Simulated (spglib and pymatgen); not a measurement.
## La(SiNi)$_{2}$ in I4/mmm

Space group I4/mmm (No. 139); a = 4.1036 Å, b = 4.1036 Å, c = 9.6519 Å, α = 90.00°, β = 90.00°, γ = 90.00°

```tsv
atom	site	symmetry	x	y	z
La	2a	4/mmm	0.0000	0.0000	0.0000
Si	4e	4mm	0.0000	0.0000	0.3649
Ni	4d	-4m2	0.0000	0.5000	0.2500
```

Task: What layers does a cut along (101) meet, and what is the surface unit cell?

Result: Surface mesh 4.104 Å × 5.631 Å, angle 111.4°, area 21.52 Å². The stacking repeats (up to a lateral shift) every 3.776 Å. Layers (atoms within 0.1 Å grouped), per mesh:

```tsv
layer	height (Å)	atoms	gap to next (Å)
1	0.00	Si	0.43
2	0.43	Ni	0.94
3	1.38	La	0.94
4	2.32	Ni	0.43
5	2.76	Si	1.02
```

The structure is the DFT-relaxed one (GGA, GGA+U or r2SCAN) of Materials Project entry mp-5898. Worked out with spglib and pymatgen to 0.01 Å.
